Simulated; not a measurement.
BW₂:
```yaml
crystal:
  lattice:
    - [3.45829, 0.00000, 0.00000]
    - [0.00000, 3.45829, 0.00000]
    - [0.00000, 0.00000, 6.36330]
  atoms:
    - { symbol: W, position: [0.00000, 0.00000, 0.00000] }
    - { symbol: W, position: [0.50000, 0.50000, 0.00000] }
    - { symbol: W, position: [0.50000, 0.00000, 0.35982] }
    - { symbol: W, position: [0.00000, 0.50000, 0.64018] }
    - { symbol: B, position: [0.50000, 0.00000, 0.72167] }
    - { symbol: B, position: [0.00000, 0.50000, 0.27833] }
```

Relaxed with PBEsol. Special points in fractions of this cell's reciprocal vectors: Γ (0.000, 0.000, 0.000); X (0.000, 0.500, 0.000); M (0.500, 0.500, 0.000); Z (0.000, 0.000, 0.500); R (0.000, 0.500, 0.500); A (0.500, 0.500, 0.500).

Problem. List the band energies nearest the Fermi level at these points for plane-wave PAW PBEsol with spin–orbit coupling.

Solution. In eV from the Fermi level; about four levels below and three above (degenerate sets whole), none deeper than 8.9 eV; points with the same levels are listed once.

```json
[
 {"k": "Γ", "below": "-0.40 -0.40 -0.33 -0.33", "above": "0.09 0.09 1.24 1.24"},
 {"k": "X", "below": "-1.49 -1.49 -1.49 -1.49", "above": "0.14 0.14 0.14 0.14"},
 {"k": "M", "below": "-0.99 -0.99 -0.99 -0.99", "above": "0.76 0.76 0.76 0.76"},
 {"k": "Z", "below": "-0.78 -0.78 -0.46 -0.46", "above": "1.03 1.03 1.43 1.43"},
 {"k": "R", "below": "-0.37 -0.37 -0.37 -0.37", "above": "0.64 0.64 0.64 0.64"},
 {"k": "A", "below": "-2.72 -2.72 -2.72 -2.72", "above": "1.05 1.05 1.05 1.05"}
]
```

Space group P4/nmm. A made-up cell: these elements were put on the sites of a structure type; neither database checked (COD, Materials Project) lists it. COD files the formula under space group No. 140. Whether it is the stable phase at ambient conditions was not checked. The PBEsol relaxation kept the symmetry of its start; its stability against distortions is not shown here. The run is not spin-polarised.

Potentials: the earlier of the program's two PAW sets. The files were generated under PBE; for other functionals the program regenerates the frozen cores, and for LDA and PBEsol the local potential too.
